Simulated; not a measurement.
# Property card for two-dimensional W2CO2

W$_{2}$CO$_{2}$:
```
CELL_PARAMETERS angstrom
      3.09048     0.00000     0.00000
     -1.54524     2.67643     0.00000
      0.00000     0.00000    35.00000
ATOMIC_POSITIONS crystal
  O  0.33333 0.66667 0.43653
  W  0.66667 0.33333 0.46861
  C  0.00000 0.00000 0.50000
  W  0.33333 0.66667 0.53139
  O  0.66667 0.33333 0.56347
```
The layer is periodic in x and y and isolated along z.

Method: DFT-r²SCAN+D4 with PAW potentials. Lattice and atoms are relaxed at this level; other levels are named.

Structure:

| Property | Value |
|---|---|
| In-plane lattice | a = 3.090 Å |
| Distance between the outermost nuclei | 4.44 Å |

Electronic structure:

| Property | Result |
|---|---|
| Electronic character | metallic |
| Work function | 5.96 eV |
| Gap with spin–orbit coupling | none |

Charges:

| Quantity | Result |
|---|---|
| Bader charges | O -1.17, W +2.07, C -1.81 e |

Space group P-3m1 (M2XT2 MXene (fcc sites)-type). All values are for oxygen on the fcc sites, above the tungsten of the far side; oxygen above carbon (hcp sites) may be lower in energy and is not compared here. The layer was typed in or built on a layer type; whether it exists free-standing was not checked. Symmetry was held in the r²SCAN+D4 relaxation; its stability against distortions is not shown here. No spin polarisation was allowed. No Hubbard U is applied. Scalar-relativistic: spin–orbit coupling is off unless named, which matters more the heavier the elements.

Potentials: the later of the program's two PAW sets.
